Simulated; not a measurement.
**PaS (zincblende structure)**

Method: PBE+U (U_eff = 3 eV on Pa 5f), scalar-relativistic; collinear spin; PAW, 420 eV, Γ-centred 6×6×6 mesh, 0.05 eV Gaussian smearing; PAW files: the program's generated set soft_2.

```
CELL_PARAMETERS angstrom
0.00000 3.15918 3.15918
3.15918 0.00000 3.15918
3.15918 3.15918 0.00000
ATOMIC_POSITIONS crystal
Pa 0.00000 0.00000 0.00000
S 0.25000 0.25000 0.25000
```

This is a trial structure: such lanthanide and actinide compounds mostly take the rock-salt structure.

Starting moments: Pa 0.05 μB on each such atom, all parallel.

Two runs on this cell, alike but for how the open shells were started and searched, both converged. The ends of their outputs, energies left out:

Run A:

```
Magnetization: 0.0304 μB (9.5152 up, 9.4848 down)
Absolute magnetization: 1.1606 μB (∫|ρ↑−ρ↓|, with the PAW one-centre terms)
Per-site moments (μB) at R_I (Å): [(0.00858, 1.12857), (0.00032, 1.12857)]
Entropy (-TS):   -0.003724 eV (-1.862 meV/atom)
Fermi energy:    10.136900 eV
--- Stress (GPa, compression-positive) ---
        0.093668      -0.002643       0.002643
       -0.002643       0.093668      -0.002643
        0.002643      -0.002643       0.093668
  P = ⅓ Tr σ = 0.0937 GPa (0.937 kbar)
--- Löwdin populations: 2 sites ---
  site symbol       q [e]    m [muB]
     0     Pa     12.9131     0.0307
     1      S      5.9851    -0.0008
--- Occupation matrices: 1 shell (run DFT+U table (all-electron-ortho-atomic); ε = 6.98e-4) ---
  Pa0 f_5F up     Tr n = 0.9174  λ = 0.016 0.016 0.018 0.018 0.018 0.019 0.812  [2× z3 0.31 (T2 0.93) T2(0.93) | z(x2-y2) 0.33 (T1 1.00) T1(1.00) | 3× z(x2-y2) 0.21 (T1 0.62) T1(0.62) | xyz 0.67 (A1 0.67) A1(0.67)]
  Pa0 f_5F dn     Tr n = 0.9131  λ = 0.014 0.014 0.017 0.018 0.018 0.021 0.810  [2× z3 0.33 (T2 0.99) T2(0.99) | z(x2-y2) 0.33 (T1 1.00) T1(1.00) | 2× z(x2-y2) 0.33 (T1 0.99) T1(0.99) | xyz 0.34 (T2 0.66) T2(0.66) | xyz 0.66 (A1 0.66) A1(0.66)]
```

Run B:

```
Magnetization: 0.9238 μB (9.9619 up, 9.0381 down)
Absolute magnetization: 1.0593 μB (∫|ρ↑−ρ↓|, with the PAW one-centre terms)
Per-site moments (μB) at R_I (Å): [(0.82486, 1.12857), (-0.02544, 1.12857)]
Entropy (-TS):   -0.001894 eV (-0.947 meV/atom)
Fermi energy:    10.361535 eV
--- Stress (GPa, compression-positive) ---
       -3.094180       0.000000       0.000000
        0.000000      -3.094180       0.000000
        0.000000       0.000000      -3.094180
  P = ⅓ Tr σ = -3.0942 GPa (-30.942 kbar)
--- Löwdin populations: 2 sites ---
  site symbol       q [e]    m [muB]
     0     Pa     12.9476     0.9880
     1      S      5.9394    -0.0635
--- Occupation matrices: 1 shell (run DFT+U table (all-electron-ortho-atomic); ε = 2.80e-3) ---
  Pa0 f_5F up     Tr n = 1.1734  λ = 0.033 0.033 0.033 0.050 0.050 0.050 0.923  [3× z(x2-y2) 0.33 (T1 1.00) T1(1.00) | 3× z3 0.33 (T2 1.00) T2(1.00) | xyz 1.00 (A1 1.00) A1(1.00)]
  Pa0 f_5F dn     Tr n = 0.2844  λ = 0.026 0.026 0.026 0.027 0.027 0.027 0.125  [6× z3 0.17 (T1 0.50) T1(0.50) | xyz 1.00 (A1 1.00) A1(1.00)]
```

**Question.** Which run ended in a state above the other, and by how much?

**Answer.** Run B, by 52 meV/atom. The Hubbard penalty (U/2) Σ λ(1 − λ), summed over the shells' natural occupations, is 0.86 eV in it and 0.77 eV in the other, beside a total difference of 0.10 eV a cell: fractional occupations explain most of it. In the program's symmetry labels (of the site's group or the nearest higher one, in the neighbours' frame), the partly filled channel of Pa holds 0.9 in A1 in the higher state and 0.6 in A1, 0.3 in T2 in the lower.

**Question.** How was each started, and what does that suggest?

**Answer.** The higher one: from atoms, default search. The lower one: carried from the relaxation. That state was reached by 1 of 4 converged starts: carried from the relaxation. Convergence alone doesn't show that the lowest state was found, so several starts are run and the lowest energy is kept.

λ are the eigenvalues of the shell's occupation matrix; the brackets give the leading real orbital and the representation of each set, with weights.

For elements this heavy, spin–orbit coupling would shift levels and gaps; it isn't included here. A U this large suits oxides and halides; in a less ionic compound it may overlocalise the f shell and swell the cell. The k-mesh is coarse, so small energy differences aren't converged.

The cell was relaxed in the lower state; the higher one stands under stress here and would win part of the difference back by relaxing.

Timing: 5 of the runs behind this (inputs of 2 atoms) needed 8.4 to 52 s of wall time each (median 17 s), on 2 threads of Arm Neoverse V1. Launch command: `dft run input.yaml --threads 2 --pin off --max-ram 3072MiB --backend cpu --events-out ev --progress --plain --runs-dir out`. The hosts were shared, and the program was a development build.
